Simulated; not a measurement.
Input file for the program:

Input:
```yaml
crystal:
  lattice:
    - [-2.9976753581, 2.9976753581, 2.4126982835]
    - [2.9976753581, -2.9976753581, 2.4126982835]
    - [2.9976753581, 2.9976753581, -2.4126982835]
  atoms:
    - { symbol: Cu, position: [0.75, 0.75, 0.0] }
    - { symbol: Cu, position: [0.25, 0.25, 0.0] }
    - { symbol: Al, position: [0.1592599626, 0.6592599626, 0.8185199253] }
    - { symbol: Al, position: [0.8407400374, 0.3407400374, 0.1814800747] }
    - { symbol: Al, position: [0.3407400374, 0.1592599626, 0.5] }
    - { symbol: Al, position: [0.6592599626, 0.8407400374, 0.5] }
kpoints:
  mp_grid: { grid: [11, 11, 11] }
  band_path:
    path:
      - [[0.0, 0.0, 0.0], [0.0, 0.0, 0.5], [-0.5, 0.5, 0.5], [0.0, 0.0, 0.0], [0.4119484678, 0.4119484678, -0.4119484678]]  # Γ-X-M-Γ-Z
      - [[-0.4119484678, 0.5880515322, 0.4119484678], [-0.5, 0.5, 0.5]]  # Z_0-M
      - [[0.0, 0.0, 0.5], [0.25, 0.25, 0.25], [0.0, 0.5, 0.0], [0.0, 0.0, 0.0]]  # X-P-N-Γ
    npoints: 14
basis: { xc_grid: 2 }
hamiltonian:
  xc: pbesol
  pseudopotentials: { paw: { folder: ./paw }, kind: paw }
scf:
  n_extra_bands: 12
  convergence: { dr2_threshold: 0.0000000001 }
  occupations: { method: gaussian, width: 0.1 }
checkpoint: { write: metal.run }
output:
  forces: true
  stress: true
  eigenvalues: true
  cutoff_correction: 700 eV
  dos:
    e_range: [-15.0, 12.0]
    de: 0.05
    nscf_kmesh: { grid: [17, 17, 17] }
    projected: { site_lists: { cell: [Al, Cu] } }
```

Output (shortened):

```
Pseudopotential: Cu, paw, valence charge 19
Pseudopotential: Al, paw, valence charge 3
Functional definition: PBEsol
Crystal: 6 atoms, lattice volume = 86.723 Å³
Basis set: ecut = 420 eV, 1681 PW (Γ), exchange–correlation on 72×72×72 points (8 copies of the dense FFT grid, shifted against one another)
Bands: 37, of which v1, the nominal top of the filled ones, is band 25 counted from 1 (24 counted from 0)
Symmetry: 16 space group operations
Space group: I4/mcm (ITA 140), of the structure as read, at distance tolerance 4.4e-5 Å
k-points: 126 of 1331
SCF iter   1: F=—  HF=-15284.885972 eV  |F-HF|=—  |Δ(HF+E_count)|=         —  Δρ=3.76e-1  dr2=9.07e1  ethr=3.10e-3  ⟨swp⟩=7.0  Hψ=21902  notcnv=0  defer=115
preconditioner: auto → Kerker (q_TF=auto, 2.489 Å⁻¹)
SCF iter   2: F=—  HF=-15278.627751 eV  |F-HF|=—  |Δ(HF+E_count)|=    6.26e0  Δρ=1.37e-1  dr2=1.48e1  ethr=3.10e-3  ⟨swp⟩=2.0  Hψ=9726  notcnv=0  defer=607
SCF iter   3: F=—  HF=-15277.184442 eV  |F-HF|=—  |Δ(HF+E_count)|=    1.44e0  Δρ=5.51e-2  dr2=2.95e0  ethr=3.10e-3  ⟨swp⟩=2.0  Hψ=6551  notcnv=0  defer=619
SCF iter   4: F=—  HF=-15276.857614 eV  |F-HF|=—  |Δ(HF+E_count)|=   3.27e-1  Δρ=1.62e-2  dr2=3.75e-1  ethr=3.10e-3  ⟨swp⟩=2.2  Hψ=5830  notcnv=0  defer=619
SCF iter   5: F=—  HF=-15276.799837 eV  |F-HF|=—  |Δ(HF+E_count)|=   5.78e-2  Δρ=2.87e-3  dr2=6.61e-3  ethr=7.50e-4  ⟨swp⟩=2.0  Hψ=6522  notcnv=0  defer=629
SCF iter   6: F=—  HF=-15276.801158 eV  |F-HF|=—  |Δ(HF+E_count)|=   1.32e-3  Δρ=5.98e-4  dr2=4.63e-4  ethr=1.32e-5  ⟨swp⟩=2.1  Hψ=6401  notcnv=0  defer=629
SCF iter   7: F=—  HF=-15276.800992 eV  |F-HF|=—  |Δ(HF+E_count)|=   1.67e-4  Δρ=2.54e-4  dr2=3.45e-5  ethr=9.26e-7  ⟨swp⟩=2.0  Hψ=6074  notcnv=0  defer=629
SCF iter   8: F=—  HF=-15276.800985 eV  |F-HF|=—  |Δ(HF+E_count)|=   7.00e-6  Δρ=5.30e-5  dr2=2.04e-6  ethr=6.91e-8  ⟨swp⟩=2.0  Hψ=7156  notcnv=0  defer=629
SCF iter  12: F=-15276.800982 eV  HF=-15276.800982 eV  |F-HF|=7.28e-12  |Δ(HF+E_count)|=  2.91e-11  Δρ=8.14e-8  dr2=4.62e-12  ethr=1.00e-12  ⟨swp⟩=3.0  Hψ=11499  notcnv=0
SCF 1 converged in 12 iterations: F = -15276.800982 eV  dr2 = 4.62e-12
NSCF: frozen V_eff on 115 k-points
NSCF: frozen V_eff on 405 k-points
SCF converged after 12 iterations
Free energy (F): -15276.800982 eV
Harris-Foulkes:  -15276.800982 eV  (|F-HF|=7.28e-12)
Internal energy: -15276.790059 eV  (E = F + TS)
E sigma→0 (E₀):  -15276.795520 eV
Entropy (-TS):   -0.010923 eV (-1.821 meV/atom)
Estimated correction to a cutoff of 700 eV: -0.004874 eV
Fermi energy:    10.565203 eV
--- Per-component energies (eV) ---
  E_band       = -923.326187
  E_kinetic    = 620.122407
  E_local      = -13280.397214  (includes V_loc(G=0)·N_el)
  E_nonlocal   = 1808.288712
  E_hartree    = 5852.674366
  E_xc         = -290.671081
  E_vxc        = -300.326808  (∫ρ·V_xc dr)
  E_paw        = -5374.710874  (= ΣΔE_a)
  E_vpaw       = -1476.364207  (= ΣTr[D̂ρ^β])
  E_aug_tail   = 0.001929  (compensation charges beyond the density's cutoff)
  E_ewald      = -4612.587264
  E_core_change = 0.488962  (= ΣΔE_core)
  E_smearing   = -0.010923  (= −TS)
  E_closure    =  0.000000  (closes the sum)
  Σ components = -15276.800982   (vs F -15276.800982, Δ=0.00e0)
  [band-id]    e_kinetic+e_local+e_nonlocal+2·e_hartree+e_vxc+e_vpaw+e_augmentation_tail = -923.326450   (vs E_band -923.326187, Δ=-2.63e-4)
--- Forces (eV/Å), atoms counted from 1 ---
  atom   1  Cu     0.00000000     0.00000000     0.00000000
  atom   2  Cu     0.00000000     0.00000000     0.00000000
  atom   3  Al    -0.00001033    -0.00001033     0.00000000
  atom   4  Al     0.00001033     0.00001033     0.00000000
  atom   5  Al    -0.00001033     0.00001033     0.00000000
  atom   6  Al     0.00001033    -0.00001033     0.00000000
  max |Σ_I F_I| component: 1.91e-17 eV/Å
--- Stress (GPa, compression-positive) ---
       -0.002695       0.000000       0.000000
        0.000000      -0.002695       0.000000
        0.000000       0.000000       0.003339
  P = ⅓ Tr σ = -0.0007 GPa (-0.007 kbar)
--- Band table (eV; the first three rows and the last of 126) ---
  k-point 0: bands = ["-102.9259", "-102.9155", "-60.4554", "-60.4554", "-60.4454", "-60.4454", "-60.4423", "-60.3342", "-0.4174", "5.1020", "5.3018", "5.3018", "5.3123", "6.2629", "6.4007", "6.7143", "7.0268", "7.3062", "7.3062", "7.5370", "7.5370", …
  k-point 1: bands = ["-102.9259", "-102.9154", "-60.4554", "-60.4554", "-60.4454", "-60.4454", "-60.4423", "-60.3342", "-0.3484", "5.0031", "5.2854", "5.2891", "5.3239", "6.2223", "6.4127", "6.6857", "6.9554", "6.9690", "7.3056", "7.3062", "7.6353", …
  k-point 2: bands = ["-102.9259", "-102.9155", "-60.4554", "-60.4554", "-60.4454", "-60.4454", "-60.4423", "-60.3342", "-0.1421", "4.5224", "5.2427", "5.3056", "5.3871", "6.1315", "6.4253", "6.4481", "6.5560", "6.8554", "7.3039", "7.3062", "7.8938", …
  k-point 125: bands = ["-102.9259", "-102.9154", "-60.4554", "-60.4554", "-60.4454", "-60.4454", "-60.4423", "-60.3342", "2.8899", "3.4821", "3.6574", "4.1887", "5.1257", "5.5555", "5.6150", "6.0045", "6.0682", "6.3538", "6.3546", "6.6912", "7.2096", …
```

Cost: around 70 core-seconds (rough) on shared cores.

The PBEsol relaxation kept the symmetry of its start; of distortions, only those at the zone centre were tested. The run is not spin-polarised.

Potentials: the earlier of the program's two PAW sets. The files were generated under PBE; for other functionals the program regenerates the frozen cores, and for LDA and PBEsol the local potential too.

The program is a plane-wave DFT code.
